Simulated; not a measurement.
Input:

MgO:
Space group Fm-3m (No. 225); a = 4.2539 Å, b = 4.2539 Å, c = 4.2539 Å, α = 90.00°, β = 90.00°, γ = 90.00°

```tsv
atom	site	symmetry	x	y	z
Mg	4a	m-3m	0.0000	0.0000	0.0000
O	4b	m-3m	0.5000	0.5000	0.5000
```
(The calculation used a cell of 2 atoms; values per cell refer to that cell.)

This is the PBE-relaxed structure.

Task: All from DFT-PBE with PAW potentials, unless another level is named. Give the electronic dielectric constant ε∞ (DFPT).

Result: 3.24.

Task: And the Born charges (a third of the trace)?

Result: Mg +2.00, O -2.00 e.

Task: Next, the Bader charges?

Result: Mg +1.72, O -1.72 e.

Task: What about the static dielectric constant ε0 (ions relaxed, cell fixed)?

Result: 11.2.

Symmetry was held in the PBE relaxation; phonons on a q-mesh show no instability. The volume moved by -31 % from the start of the relaxation, which began in a hypothetical tenorite-type (CuO) cell and ended in rock salt.

Potentials: the later of the program's two PAW sets.
